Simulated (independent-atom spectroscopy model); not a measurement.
# X-ray fluorescence of NdZnSbO

Material: NdZnSbO, density 6.795 g/cm³ (from a DFT-relaxed cell). Calculated with the Sherman equation for a thick sample under monochromatic light: primary fluorescence only, ideal detector. Only a fixed set of main lines is modelled (Kα, Kβ; from Sc Lℓ, Lη, Lα, Lβ1-4,6,15, Lγ1-3; from Gd Mα and Mβ, which are rough), and Siegbahn partners within 80 eV are merged at their weighted mean. Lines under 1 keV or 0.3 % are left out.

Conditions: 59.54 keV photons, incidence 90°, take-off 30° from the surface.

```
energy (keV)  assignment  relative intensity  depth (μm)
       5.228    Nd Lα1,2                0.54         1.7
       5.722      Nd Lβ1                0.36         2.1
       8.631    Zn Kα1,2                0.47         3.2
      26.111      Sb Kα2                26.2          40
      26.359      Sb Kα1                49.9          41
      29.710    Sb Kβ1,3                18.2          53
      30.393      Sb Kβ2                 3.7          55
      36.847      Nd Kα2                53.4          44
      37.361      Nd Kα1               100.0          45
      42.166      Nd Kβ3                13.1          58
      42.272      Nd Kβ1                25.4          58
      43.338      Nd Kβ2                 8.9          61
```

The depth is the 1/e sampling depth of each line in this geometry.

No peak is listed for O: its lines are not excited, lie outside the range or fall under the cut.
